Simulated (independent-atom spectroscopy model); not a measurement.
X-ray fluorescence of Nd₂CuTe₄

Material: Nd₂CuTe₄, density 6.809 g/cm³ (from a DFT-relaxed cell). Calculated with the Sherman equation for a thick sample under monochromatic light: primary fluorescence only, ideal detector. Only a fixed set of main lines is modelled (Kα, Kβ; from Sc Lℓ, Lη, Lα, Lβ1-4,6,15, Lγ1-3; from Gd Mα and Mβ, which are rough), and Siegbahn partners within 80 eV are merged at their weighted mean. Lines under 1 keV or 0.3 % are left out.

Conditions: 59.54 keV photons, incidence 60°, take-off 40° from the surface.

| energy (keV) | assignment | relative intensity | depth (μm) |
| --- | --- | --- | --- |
| 3.768 | Te Lα1,2 | 0.35 | 2.0 |
| 5.228 | Nd Lα1,2 | 0.37 | 1.6 |
| 27.202 | Te Kα2 | 52.8 | 51 |
| 27.472 | Te Kα1 | 100.0 | 52 |
| 30.978 | Te Kβ1,3 | 35.1 | 64 |
| 31.704 | Te Kβ2 | 7.2 | 67 |
| 36.847 | Nd Kα2 | 34.9 | 40 |
| 37.361 | Nd Kα1 | 65.3 | 41 |
| 42.166 | Nd Kβ3 | 8.4 | 51 |
| 42.272 | Nd Kβ1 | 16.4 | 51 |
| 43.338 | Nd Kβ2 | 5.7 | 54 |

The depth is the 1/e sampling depth of each line in this geometry.

No peak is listed for Cu: its lines are not excited, lie outside the range or fall under the cut.
